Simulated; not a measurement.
A starting guess for Si$_{12}$W:

```
CELL_PARAMETERS angstrom
      7.14000     0.00000     0.00000
     -3.57000     6.18342     0.00000
      0.00000     0.00000     5.35000
ATOMIC_POSITIONS crystal
  W  0.00000 0.00000 0.00000
  Si 0.33333 0.00000 0.77103
  Si 0.33333 0.00000 0.22897
  Si 0.33333 0.33333 0.77103
  Si 0.33333 0.33333 0.22897
  Si 0.00000 0.33333 0.77103
  Si 0.00000 0.33333 0.22897
  Si 0.66667 0.00000 0.77103
  Si 0.66667 0.00000 0.22897
  Si 0.66667 0.66667 0.77103
  Si 0.66667 0.66667 0.22897
  Si 0.00000 0.66667 0.77103
  Si 0.00000 0.66667 0.22897
```

**Question.** What pressure and largest force component does plane-wave PAW PBE+D3(BJ) find here?

**Answer.** -0.7 GPa and 1.10 eV/Å.

**Question.** Cell and atoms are relaxed under the start's symmetry. What changes?

**Answer.** The volume shrinks by 4.5 % and the energy changes by -111 meV/atom; space group P6/mmm. Structure at the end of this first relaxation, on a coarse k-mesh:
```
CELL_PARAMETERS angstrom
      7.07618     0.00000     0.00000
     -3.53809     6.12815     0.00000
      0.00000     0.00000     5.20369
ATOMIC_POSITIONS crystal
  W  0.00000 0.00000 0.00000
  Si 0.33403 0.00000 0.73609
  Si 0.33403 0.00000 0.26391
  Si 0.33403 0.33403 0.73609
  Si 0.33403 0.33403 0.26391
  Si 0.00000 0.33403 0.73609
  Si 0.00000 0.33403 0.26391
  Si 0.66597 0.00000 0.73609
  Si 0.66597 0.00000 0.26391
  Si 0.66597 0.66597 0.73609
  Si 0.66597 0.66597 0.26391
  Si 0.00000 0.66597 0.73609
  Si 0.00000 0.66597 0.26391
```

The start of the workflow was typed in or built on a structure type; neither database checked (COD, Materials Project) lists it. Its standing as an ambient phase is unchecked. The PBE+D3(BJ) relaxation kept the symmetry of its start; its stability against distortions is not shown here. The run is not spin-polarised. Its formation energy is positive at this level, so the cell may be metastable or incomplete. Scalar-relativistic: spin–orbit coupling is off unless named, which matters more the heavier the elements.

Potentials: the earlier of the program's two PAW sets.
